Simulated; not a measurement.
## The Tb–S system

The calculation used DFT PBE, scalar-relativistic, plane waves, PAW, and for the lanthanide a 4f-in-core norm-conserving potential. All cells share a 690 eV cutoff and Γ-centred k meshes spaced at most about 0.3 Å⁻¹ (about 0.25 or finer for metals, 2π included). No spin polarisation.

Energies over the elements count from the elements' standard structures at the same level, with no fitted energy shifts.

Temperature and zero-point effects are left out. For metals, differences of a few meV/atom aren't resolved. Kohn–Sham gaps at this level usually fall short of measured ones. In TbS Fm-3m, Tb5S7 C2/m an odd number of valence electrons (the lanthanide is held trivalent, its 4f shell in the core) allows no gap without spin; another valence of the lanthanide, a larger cell or a magnetic state could open one. The reference form of S is held partly by dispersion forces, which this level lacks.

Database cells and invented structures were relaxed alike (other known phases may be missing); the table has the lowest at each composition. Materials Project cells can be hypothetical. The lowest database cell of S (-0.001) lies slightly below the reference, and the hull starts from that value.

```
phase  lowest structure                reached from  V (Å³/atom)  ΔE_f (eV/atom)  above hull (eV/atom)  gap on mesh (eV)
 Tb4S   Pm-3m (No. 221)                 random cell         30.0          -0.653                 0.148              0.00
  TbS   Fm-3m (No. 225)  a cell as deposited in COD         21.3          -2.003                 0.000              0.00
Tb5S7     C2/m (No. 12)    a Materials Project cell         23.2          -2.080                 0.000              0.00
Tb2S3     Pnma (No. 62)    a Materials Project cell         21.9          -2.081                 0.000              0.59
 TbS2   P2_1/c (No. 14)    a Materials Project cell         20.4          -1.732                 0.002              0.34
```

On the hull of the phases computed: TbS, Tb5S7, Tb2S3. The deepest is Tb2S3 at -2.081 eV/atom. Within 10 meV/atom of the hull, too near to call: TbS2.

Tb4S in this cell would release 148 meV/atom by parting into 60.0 % Tb + 40.0 % TbS (shares of atoms). Some candidate types were left out of the draw beforehand, so a known form may be missing.

The lanthanide is trivalent by construction, without f bands, f moments or other valences. The reference runs of the other elements, and any phases without the lanthanide, used 420 eV, which shifts energies against them by under 10 meV/atom. The lanthanide's reference is the lowest of its hcp, dhcp and fcc cells.
